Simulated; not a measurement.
Ga$_{2}$O$_{3}$:
Space group Pna2₁ (No. 33); a = 5.0423 Å, b = 8.6732 Å, c = 9.2853 Å, α = 90.00°, β = 90.00°, γ = 90.00°

| atom | site | symmetry | x | y | z |
|---|---|---|---|---|---|
| Ga | 4a | 1 | 0.1785 | 0.3483 | 0.2069 |
| Ga | 4a | 1 | 0.1876 | 0.6616 | 0.0176 |
| Ga | 4a | 1 | 0.1789 | 0.0320 | 0.0046 |
| Ga | 4a | 1 | 0.1924 | 0.3493 | 0.7953 |
| O | 4a | 1 | 0.0222 | 0.4881 | 0.6416 |
| O | 4a | 1 | 0.1535 | 0.3409 | 0.4065 |
| O | 4a | 1 | 0.0271 | 0.8246 | 0.1352 |
| O | 4a | 1 | 0.0210 | 0.1675 | 0.1468 |
| O | 4a | 1 | 0.1506 | 0.6708 | 0.3797 |
| O | 4a | 1 | 0.1508 | 0.0019 | 0.4121 |

Relaxed at zero pressure with DFT-r²SCAN with PAW potentials.

**Question.** The volume is raised by 9 % and shape and atoms relax at that volume. What pressure results, and how do the axes share the change?

**Answer.** -13.9 GPa; a 1.8 %, b 3.8 %, c 3.1 %; the energy rises by 44 meV/atom.

**Question.** The gap sampled on the k-mesh is 3.16 eV before. And after?

**Answer.** 2.46 eV.

**Question.** Give the new structure.

**Answer.** 
Space group Pna2₁ (No. 33); a = 5.132 Å, b = 9.007 Å, c = 9.575 Å, α = 90.00°, β = 90.00°, γ = 90.00°

```csv
atom,site,symmetry,x,y,z
Ga,4a,1,0.1663,0.3465,0.2091
Ga,4a,1,0.1884,0.6611,0.0174
Ga,4a,1,0.1799,0.0417,0.0024
Ga,4a,1,0.1944,0.3487,0.7925
O,4a,1,0.0341,0.4930,0.6411
O,4a,1,0.1498,0.3424,0.4065
O,4a,1,0.0197,0.8129,0.1359
O,4a,1,0.0083,0.1704,0.1473
O,4a,1,0.1487,0.6724,0.3767
O,4a,1,0.1503,0.9981,0.4173
```

The phase is kept; no other phase was compared at this pressure.

Space group Pna2_1. The start of the workflow was typed in or built on a structure type; neither database checked (COD, Materials Project) lists it. It has the structure of the metastable κ phase, not of the β phase stable at ambient conditions (space group No. 12). Symmetry was held in the r²SCAN relaxation; its stability against distortions is not shown here. Scalar-relativistic: spin–orbit coupling is off unless named, which matters more the heavier the elements.

Potentials: the later of the program's two PAW sets.
